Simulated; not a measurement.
Input:

Input:
```yaml
crystal:
  lattice:
    - [8.456888351, 0.0, 0.0]
    - [-4.2284441755, 7.323880149, 0.0]
    - [0.0, 0.0, 6.0977713573]
  atoms:
    - { symbol: Zr, position: [0.3333333333, 0.6666666667, 0.5] }
    - { symbol: Zr, position: [0.6666666667, 0.3333333333, 0.5] }
    - { symbol: Zr, position: [0.6666666667, 0.3333333333, 0.0] }
    - { symbol: Zr, position: [0.3333333333, 0.6666666667, 0.0] }
    - { symbol: Zr, position: [0.7498923489, 0.0, 0.25] }
    - { symbol: Zr, position: [0.2501076511, 0.0, 0.75] }
    - { symbol: Zr, position: [0.7498923489, 0.7498923489, 0.75] }
    - { symbol: Zr, position: [0.2501076511, 0.2501076511, 0.25] }
    - { symbol: Zr, position: [0.0, 0.7498923489, 0.25] }
    - { symbol: Zr, position: [0.0, 0.2501076511, 0.75] }
    - { symbol: Sb, position: [0.3982755911, 0.0, 0.25] }
    - { symbol: Sb, position: [0.6017244089, 0.0, 0.75] }
    - { symbol: Sb, position: [0.3982755911, 0.3982755911, 0.75] }
    - { symbol: Sb, position: [0.6017244089, 0.6017244089, 0.25] }
    - { symbol: Sb, position: [0.0, 0.3982755911, 0.25] }
    - { symbol: Sb, position: [0.0, 0.6017244089, 0.75] }
    - { symbol: S, position: [0.0, 0.0, 0.5] }
    - { symbol: S, position: [0.0, 0.0, 0.0] }
kpoints:
  mp_grid: { grid: [6, 6, 7] }
  band_path:
    path:
      - [[0.0, 0.0, 0.0], [0.5, 0.0, 0.0], [0.3333333333, 0.3333333333, 0.0], [0.0, 0.0, 0.0], [0.0, 0.0, 0.5], [0.5, 0.0, 0.5], [0.3333333333, 0.3333333333, 0.5], [0.0, 0.0, 0.5]]  # Γ-M-K-Γ-A-L-H-A
      - [[0.5, 0.0, 0.5], [0.5, 0.0, 0.0]]  # L-M
      - [[0.3333333333, 0.3333333333, 0.5], [0.3333333333, 0.3333333333, 0.0]]  # H-K
    npoints: 7
hamiltonian:
  xc: r2scan
  pseudopotentials: { paw: { folder: ./paw }, kind: paw }
scf:
  n_extra_bands: 36
  convergence: { dr2_threshold: 0.0000000001 }
  occupations: { method: gaussian, width: 0.05 }
checkpoint: { write: metal.run }
output:
  forces: true
  stress: true
  eigenvalues: true
  cutoff_correction: 700 eV
  dos:
    e_range: [-15.0, 12.0]
    de: 0.05
    nscf_kmesh: { grid: [9, 9, 10] }
    projected: { site_lists: { cell: [S, Sb, Zr] } }
```

Output (shortened):

```
Pseudopotential: Zr, paw, valence charge 12
Pseudopotential: Sb, paw, valence charge 15
Pseudopotential: S, paw, valence charge 6
Functional definition: r2SCAN
Crystal: 18 atoms, lattice volume = 377.679 Å³
Basis set: ecut = 500 eV, 9551 PW (Γ), exchange–correlation on 256×256×180 points (64 copies of the dense FFT grid, shifted against one another)
Bands: 147, of which v1, the nominal top of the filled ones, is band 111 counted from 1 (110 counted from 0)
Symmetry: 24 space group operations
Space group: P63/mcm (ITA 193), of the structure as read, at distance tolerance 7.2e-5 Å
k-points: 28 of 252
SCF iter   1: F=—  HF=-82782.822356 eV  |F-HF|=—  |Δ(HF+E_count)|=         —  Δρ=5.48e-2  dr2=5.28e1  dr2_τ=7.30e-1  ethr=3.10e-3  ⟨swp⟩=5.9  Hψ=15952  notcnv=0  defer=31
preconditioner: auto → Kerker (q_TF=auto, 2.497 Å⁻¹)
SCF iter   2: F=—  HF=-82777.039465 eV  |F-HF|=—  |Δ(HF+E_count)|=    5.78e0  Δρ=2.51e-2  dr2=7.19e0  dr2_τ=4.88e-1  ethr=3.10e-3  ⟨swp⟩=3.9  Hψ=7814  notcnv=0  defer=805
SCF iter   3: F=—  HF=-82776.784269 eV  |F-HF|=—  |Δ(HF+E_count)|=   2.55e-1  Δρ=1.16e-2  dr2=2.11e0  dr2_τ=8.89e-2  ethr=3.10e-3  ⟨swp⟩=2.4  Hψ=4816  notcnv=0  defer=795
SCF iter   4: F=—  HF=-82776.582010 eV  |F-HF|=—  |Δ(HF+E_count)|=   2.02e-1  Δρ=3.13e-3  dr2=8.48e-2  dr2_τ=4.61e-3  ethr=9.49e-4  ⟨swp⟩=2.7  Hψ=4660  notcnv=0  defer=800
SCF iter   5: F=—  HF=-82776.583944 eV  |F-HF|=—  |Δ(HF+E_count)|=   1.93e-3  Δρ=1.18e-3  dr2=1.31e-2  dr2_τ=3.50e-4  ethr=3.82e-5  ⟨swp⟩=3.0  Hψ=6921  notcnv=0  defer=796
SCF iter   6: F=—  HF=-82776.584023 eV  |F-HF|=—  |Δ(HF+E_count)|=   7.95e-5  Δρ=3.11e-4  dr2=1.34e-3  dr2_τ=2.77e-5  ethr=5.91e-6  ⟨swp⟩=2.0  Hψ=4468  notcnv=0  defer=796
SCF iter   7: F=—  HF=-82776.584108 eV  |F-HF|=—  |Δ(HF+E_count)|=   8.41e-5  Δρ=8.17e-5  dr2=4.26e-5  dr2_τ=2.05e-6  ethr=6.05e-7  ⟨swp⟩=2.0  Hψ=4468  notcnv=0  defer=796
SCF iter   8: F=—  HF=-82776.584104 eV  |F-HF|=—  |Δ(HF+E_count)|=   3.77e-6  Δρ=2.55e-5  dr2=2.05e-6  dr2_τ=3.09e-7  ethr=1.92e-8  ⟨swp⟩=2.0  Hψ=6170  notcnv=0  defer=796
SCF iter  13: F=-82776.584301 eV  HF=-82776.584301 eV  |F-HF|=1.46e-11  |Δ(HF+E_count)|=  8.73e-11  Δρ=7.20e-8  dr2=4.18e-11  dr2_τ=4.11e-12  ethr=1.00e-12  ⟨swp⟩=12.8  Hψ=21757  notcnv=0
SCF 1 converged in 13 iterations: F = -82776.584301 eV  dr2 = 4.18e-11
NSCF: frozen V_eff on 66 k-points
NSCF: frozen V_eff on 72 k-points
SCF converged after 13 iterations
Free energy (F): -82776.584301 eV
Harris-Foulkes:  -82776.584301 eV  (|F-HF|=1.46e-11)
Internal energy: -82776.574395 eV  (E = F + TS)
E sigma→0 (E₀):  -82776.579348 eV
Entropy (-TS):   -0.009906 eV (-0.550 meV/atom)
Estimated correction to a cutoff of 700 eV: -0.032023 eV
Fermi energy:    15.354899 eV
--- Per-component energies (eV) ---
  E_band       = -1540.878133
  E_kinetic    = 4376.583944
  E_local      = -13934.380559  (includes V_loc(G=0)·N_el)
  E_nonlocal   = 3169.655548
  E_hartree    = 5352.223222
  E_xc         = -2210.350700
  E_vxc        = -2784.120969  (∫ρ·V_xc dr)
  E_paw        = -58471.015874  (= ΣΔE_a)
  E_vpaw       = -3234.266827  (= ΣTr[D̂ρ^β])
  E_aug_tail   = 0.000157  (compensation charges beyond the density's cutoff)
  E_vtau       = 161.204128  (kinetic-family band-sum trace: ∫τ·v_τ [+ j·A + Jᵃ·Aᵃ] dr)
  E_ewald      = -21060.459523
  E_core_change = 1.169390  (= ΣΔE_core)
  E_smearing   = -0.009906  (= −TS)
  E_closure    = 0.000000  (closes the sum)
  Σ components = -82776.584301   (vs F -82776.584301, Δ=0.00e0)
  [band-id]    e_kinetic+e_local+e_nonlocal+2·e_hartree+e_vxc+e_vpaw+e_augmentation_tail+e_vtau = -1540.878134   (vs E_band -1540.878133, Δ=-3.92e-7)
--- Forces (eV/Å), atoms counted from 1 ---
  atom   1  Zr     0.00000000     0.00000000     0.00000000
  atom   2  Zr     0.00000000     0.00000000     0.00000000
  atom   3  Zr     0.00000000     0.00000000     0.00000000
  atom   4  Zr     0.00000000     0.00000000     0.00000000
  atom   5  Zr    -0.00008212     0.00000000     0.00000000
  atom   6  Zr     0.00008212     0.00000000     0.00000000
  atom   7  Zr    -0.00004106    -0.00007112     0.00000000
  atom   8  Zr     0.00004106     0.00007112     0.00000000
  atom   9  Zr     0.00004106    -0.00007112     0.00000000
  atom  10  Zr    -0.00004106     0.00007112     0.00000000
  atom  11  Sb    -0.00026534     0.00000000     0.00000000
  atom  12  Sb     0.00026534     0.00000000     0.00000000
  atom  13  Sb    -0.00013267    -0.00022979     0.00000000
  atom  14  Sb     0.00013267     0.00022979     0.00000000
  atom  15  Sb     0.00013267    -0.00022979     0.00000000
  atom  16  Sb    -0.00013267     0.00022979     0.00000000
  atom  17  S      0.00000000     0.00000000     0.00000000
  atom  18  S      0.00000000     0.00000000     0.00000000
  max |Σ_I F_I| component: 3.42e-18 eV/Å
--- Stress (GPa, compression-positive) ---
        0.002278       0.000000       0.000000
        0.000000       0.002278       0.000000
        0.000000       0.000000      -0.000560
  P = ⅓ Tr σ = 0.0013 GPa (0.013 kbar)
--- Band table (eV; the first three rows and the last of 28) ---
  k-point 0: bands = ["-35.9427", "-35.9289", "-35.9289", "-35.9244", "-35.9204", "-35.9204", "-35.4741", "-35.4740", "-35.3822", "-35.3821", "-14.7531", "-14.7531", "-14.7465", "-14.7465", "-14.7440", "-14.7440", "-14.7323", "-14.7318", "-14.7255", …
  k-point 1: bands = ["-35.9418", "-35.9285", "-35.9285", "-35.9253", "-35.9208", "-35.9208", "-35.4696", "-35.4695", "-35.3868", "-35.3867", "-14.7540", "-14.7540", "-14.7465", "-14.7465", "-14.7456", "-14.7456", "-14.7353", "-14.7337", "-14.7234", …
  k-point 2: bands = ["-35.9392", "-35.9279", "-35.9273", "-35.9273", "-35.9220", "-35.9220", "-35.4570", "-35.4569", "-35.3996", "-35.3996", "-14.7554", "-14.7554", "-14.7504", "-14.7504", "-14.7441", "-14.7441", "-14.7391", "-14.7375", "-14.7271", …
  k-point 27: bands = ["-35.9351", "-35.9312", "-35.9258", "-35.9258", "-35.9239", "-35.9239", "-35.4386", "-35.4386", "-35.4182", "-35.4182", "-14.7516", "-14.7516", "-14.7505", "-14.7505", "-14.7497", "-14.7471", "-14.7417", "-14.7357", "-14.7286", …
```

Cost: about 11 core-minutes (a rough figure) on shared cores.

Space group P6_3/mcm. The workflow started from a Materials Project entry (that database holds measured and hypothetical structures alike); the Crystallography Open Database copy checked does not list it. Its standing as an ambient phase is unchecked. Symmetry was held in the r²SCAN relaxation; its stability against distortions is not shown here. The run is not spin-polarised. Spin–orbit coupling is left out wherever it is not named.

Potentials: the earlier of the program's two PAW sets. The files were generated under PBE; for other functionals the program regenerates the frozen cores, and for LDA and PBEsol the local potential too.

The program is a plane-wave DFT code.
